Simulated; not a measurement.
# Contact densities of ScZn against volume

```
Sc Zn
1.0
     3.33402    0.00000    0.00000
     0.00000    3.33402    0.00000
     0.00000    0.00000    3.33402
Sc Zn
1 1
Direct
  0.00000 0.00000 0.00000
  0.50000 0.50000 0.50000
```

Atom numbers follow the list: Sc1, Zn2.

The cell is the one relaxed in the Materials Project (mp-11566), not relaxed further here; entries there can be hypothetical.

Spin polarisation is left out, and whether a magnetic state lies lower isn't shown here.

These are results of DFT, r2SCAN, all-electron PAW with datasets made for the crystal, scalar-relativistic, not measurements.

Numerical set-up: a Γ-centred 12×12×12 k mesh, Fermi–Dirac smearing of 0.08 eV, cutoff 240 eV (chosen by the program for this cell), no spin polarisation.

The contact density is the mean electron density over the nuclear volume; its changes set Mössbauer isomer shifts. Changes below are taken from the unscaled cell, where it is 48528 e/Å³ at Sc1, 166444 e/Å³ at Zn2.

```
V/V(cell)  P (GPa)  Δρ(0) Sc1 (e/Å³)  Δρ(0) Zn2 (e/Å³)
   0.9500      4.4                 ?              1.70
   1.0000     -0.2              0.00              0.00
   1.0500     -3.8                 ?                 ?
```

Problem. Fill in "Δρ(0) Sc1 (e/Å³)" for the row "0.9500".

Solution. 0.32.

Problem. Fill in "Δρ(0) Zn2 (e/Å³)" for the row "1.0500".

Solution. -1.46.

Problem. What belongs in the row "1.0500", column "Δρ(0) Sc1 (e/Å³)"?

Solution. -0.29.

The datasets are made afresh for each cell, so very small changes are uncertain.

Run times: 3 timed runs behind this (inputs of 2 atoms) needed 14 to 20 s of wall time each, on one thread (processor not recorded). The program was a development build.
